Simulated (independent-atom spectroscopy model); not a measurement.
**Neutron scattering length density of LaFe₁₂B₆**

Material: LaFe₁₂B₆, density 7.287 g/cm³ (from a DFT-relaxed cell). Calculated from tabulated bound coherent scattering lengths (real part) and cross sections, with absorption scaled as 1/v; nuclear scattering only.

Wavelength 6 Å.

* Scattering length density: 7.70 × 10⁻⁶ Å⁻²
* Absorption coefficient: 77.8 cm⁻¹
* Incoherent coefficient: 0.0810 cm⁻¹
* N × coherent cross section (no crystal structure): 0.826 cm⁻¹
* 1/e length, absorption and incoherent: 0.128 mm
* X-ray scattering length density at Cu Kα (rₑNΣf₁, Henke): 54.3 × 10⁻⁶ Å⁻²
